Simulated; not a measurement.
# antiAuCu3-structured Pa3Au

The computed numbers are results of PBEsol, scalar-relativistic (collinear spin) in a plane-wave PAW code at 420 eV, Γ-centred 8×8×8 mesh, 0.05 eV Gaussian smearing. The datasets are the program's generated set soft_2.

```xyz
4
Lattice="4.4894 0.0000 0.0000 0.0000 4.4894 0.0000 0.0000 0.0000 4.4894" Properties=species:S:1:pos:R:3 pbc="T T T"
Pa    0.0000    2.2447    2.2447
Pa    2.2447    2.2447    0.0000
Pa    2.2447    0.0000    2.2447
Au    0.0000    0.0000    0.0000
```

The cell came from substitution into a structure type; no database entry of this phase was matched, which doesn't show that none exists.

Magnetic state: non-magnetic, site spin moments none.

The cell is relaxed to zero pressure at this level.

Path: Γ–X–M–Γ–R–X | R–M, with Γ = (0.000, 0.000, 0.000), X = (0.000, 0.500, 0.000), M = (0.500, 0.500, 0.000), R = (0.500, 0.500, 0.500) in reciprocal vectors of the calculation's cell.

**Question.** Is it a metal or an insulator, and if it has a gap, where are the band edges on this path?

**Answer.** A metal: bands cross the Fermi level.

Levels between -6 and 5 eV from the Fermi level at the path's named points (both spins alike):
| point | below E_F (eV) | above E_F (eV) |
| --- | --- | --- |
| Γ | -5.72 -5.72 -5.44 -5.44 -5.44 -4.36 -1.14 -1.14 -1.14 -0.37 -0.14 -0.14 | 0.30 0.30 0.30 0.82 0.82 0.82 0.92 0.92 0.92 1.71 1.71 1.71 1.91 1.91 1.91 2.16 2.16 2.37 2.37 2.37 |
| X | -5.29 -5.11 -4.84 -4.58 -4.58 -3.89 -3.49 -2.03 -1.92 -0.79 -0.79 -0.09 | 0.34 0.45 0.45 0.49 0.61 0.61 0.79 1.04 1.08 1.19 1.19 1.50 1.50 1.83 1.95 1.95 2.05 2.05 2.10 2.15 3.40 3.73 4.57 4.57 |
| M | -5.07 -5.04 -4.59 -4.59 -4.48 -3.89 -2.20 -1.32 -1.32 -0.88 -0.88 -0.68 | 0.10 0.10 0.24 0.53 0.62 0.74 0.87 0.87 0.93 1.29 1.29 1.44 1.90 1.97 1.97 2.13 2.21 2.29 2.29 2.43 2.52 3.08 4.36 4.36 4.74 4.74 |
| R | -5.36 -5.36 -5.36 -4.64 -4.64 -1.45 -1.45 -1.45 -0.53 -0.28 -0.28 -0.28 | 0.41 0.41 0.41 0.68 0.68 1.31 1.31 1.31 1.61 1.61 1.61 1.78 1.78 1.78 2.33 2.33 2.49 2.49 2.49 2.85 4.17 4.17 4.17 4.52 4.52 4.52 |

For elements this heavy, spin–orbit coupling would shift levels and gaps; it isn't included here. The starting moments died out; a magnetic state reached from other starts isn't excluded.

Time and hardware: the run behind this (4 atoms in its input, 2 SCF iterations) took 14 s of wall time on 4 threads (processor not recorded). The program was a development build.
